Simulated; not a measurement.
## Two-dimensional Nb₂F₂N, first-principles data

Nb2F2N:
```yaml
crystal:
  lattice:
    - [2.88422, 0.00000, 0.00000]
    - [-1.44211, 2.49781, 0.00000]
    - [0.00000, 0.00000, 38.00000]
  atoms:
    - { symbol: F, position: [0.33333, 0.66667, 0.42385] }
    - { symbol: Nb, position: [0.66667, 0.33333, 0.46277] }
    - { symbol: N, position: [0.00000, 0.00000, 0.50000] }
    - { symbol: Nb, position: [0.33333, 0.66667, 0.53723] }
    - { symbol: F, position: [0.66667, 0.33333, 0.57615] }
```
Free-standing layer in the xy plane with vacuum along z and no interaction between images.

Method: r²SCAN+D4 (plane waves, PAW). Lattice and atoms are relaxed at this level; other levels are named.

Structure:

```json
{
 "In-plane lattice": "a = 2.884 Å",
 "distance_between_the_outermost_nuclei": "5.79 Å"
}
```

Electronic structure:

```json
{
  "electronic_character": "metallic",
  "work_function": "5.13 eV",
  "Gap with spin–orbit coupling": "none"
}
```

Charges:

```json
{
 "bader_charges": "F -0.74, Nb +1.59, N -1.69 e"
}
```

Space group P-3m1 (M2XT2 MXene (fcc sites)-type). The layer was typed in or built on a layer type; whether it exists free-standing was not checked. Symmetry was held in the r²SCAN+D4 relaxation; its stability against distortions is not shown here. The workflow began spin-polarised and lost its moments. Spin–orbit coupling is left out wherever it is not named.

Potentials: the later of the program's two PAW sets.
